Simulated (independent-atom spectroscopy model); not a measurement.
# Ni₂₁B₆Sb₂: X-ray fluorescence

Material: Ni₂₁B₆Sb₂, density 8.867 g/cm³ (from a DFT-relaxed cell). Calculated with the Sherman equation for a thick sample under monochromatic light: primary fluorescence only, ideal detector. Only a fixed set of main lines is modelled (Kα, Kβ; from Sc Lℓ, Lη, Lα, Lβ1-4,6,15, Lγ1-3; from Gd Mα and Mβ, which are rough), and Siegbahn partners within 80 eV are merged at their weighted mean. Lines under 1 keV or 0.3 % are left out.

Input settings:

```yaml
task: "xrf"
elements: ["Ni", "B", "Sb"]
counts: [21, 6, 2]
density: 8.867   # g/cm^3
photon_energy: 30.0   # keV
incidence_angle: 45   # deg
take_off_angle: 45   # deg
```

Conditions: 30 keV photons, incidence 45°, take-off 45° from the surface.

```
energy (keV)  assignment  relative intensity  depth (μm)
       7.472    Ni Kα1,2               100.0         7.5
       8.265    Ni Kβ1,3                17.3         9.5
```

The depth is the 1/e sampling depth of each line in this geometry.

No peak is listed for B, Sb: its lines are not excited, lie outside the range or fall under the cut.
